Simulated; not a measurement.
Given:

LiCl:
```cif
data_ClLi
_chemical_formula_sum 'Li1 Cl1'
_space_group_name_H-M_alt 'P 1'
_space_group_IT_number 1
_cell_length_a 3.51024
_cell_length_b 3.51024
_cell_length_c 3.51024
_cell_angle_alpha 60.000
_cell_angle_beta 60.000
_cell_angle_gamma 60.000
loop_
_space_group_symop_operation_xyz
  'x, y, z'
loop_
_atom_site_label
_atom_site_type_symbol
_atom_site_fract_x
_atom_site_fract_y
_atom_site_fract_z
_atom_site_occupancy
Li1 Li 0.00000 0.00000 0.00000 1
Cl1 Cl 0.50000 0.50000 0.50000 1
```

This is the LDA-relaxed structure.

Task: All from plane-wave PAW LDA, unless another level is named. Predict the bulk modulus (Birch–Murnaghan fit).

Result: 40.8 GPa.

Task: Predict the elastic constants (relaxed ions, GPa).

Result: C11 = 76.2, C12 = 23.2, C44 = 28.2.

Task: Give the zero-point energy.

Result: 39.2 meV/atom.

Space group Fm-3m (rock salt). The cell was relaxed with LDA under the symmetry of its start.

Potentials: the earlier of the program's two PAW sets. The files were generated under PBE; for other functionals the program regenerates the frozen cores, and for LDA and PBEsol the local potential too.
